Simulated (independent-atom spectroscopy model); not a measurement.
# Microprobe k-ratios of PrBi₂BrO₄

Material: PrBi₂BrO₄, density 8.155 g/cm³ (from a cell in the Crystallography Open Database). Simulated microprobe data: single-scattering Monte Carlo (8000 tracks, Dirac elastic cross sections, Joy-Luo stopping), k-ratios against notional pure-element standards, absorption on the way out, no fluorescence or Coster-Kronig feeding. H to Be give no line. Absorption of lines under 1 keV comes from tables that are poor there, so their k-ratios are uncertain by tens of per cent; lines near an edge of the matrix are ill-defined too.

Beam 25 keV at normal incidence, take-off angle 52.5°.

```
 line  mass share (%)  k-ratio  k / mass fraction  escaping fraction  mean depth (nm)
Pr Lα            20.1    0.179               0.89               0.79              460
Bi Mα            59.5    0.501               0.84               0.59              500
Br Lα            11.4   0.0651               0.57               0.33              520
 O Kα             9.1   0.0282               0.31               0.11              550
```

Run: 1.1 s of CPU time on 1 thread of Intel(R) Xeon(R) Processor @ 2.60GHz (shared host), peak memory 0.87 GiB. The time includes the standards where they had not yet been cached.
